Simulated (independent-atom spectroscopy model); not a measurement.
**Mn₃IrN: ion backscattering**

Material: Mn₃IrN, density 10.283 g/cm³ (from a cell in the Crystallography Open Database). Simulated ion backscattering from a thin film (Rutherford cross sections with L'Ecuyer screening, mean atomic weights, no energy loss or resonances); ideal resolution, and atoms about as light as the ion give no peak.

Input settings:

```yaml
task: "rbs"
elements: ["Mn", "Ir", "N"]
counts: [3, 1, 1]
density: 10.283   # g/cm^3
ion: "H"
ion_energy: 0.1   # MeV
scattering_angle: 170   # deg
```

Conditions: 0.1 MeV ¹H ions, scattering angle 170°.

| energy (keV) | assignment | relative intensity | kinematic factor | cross section (b/sr) |
| --- | --- | --- | --- | --- |
| 75.1 | N | 0.97 | 0.7513 | 6.34 |
| 93.0 | Mn | 36.3 | 0.9298 | 79.2 |
| 97.9 | Ir | 100.0 | 0.9794 | 654 |

**Question.** How do the shares of the listed intensity compare with the atomic fractions?

**Answer.** Ir: 72.8 % of the intensity, 20.0 % of the atoms; Mn: 26.5 % of the intensity, 60.0 % of the atoms; N: 0.7 % of the intensity, 20.0 % of the atoms. The Rutherford cross section grows roughly as Z².
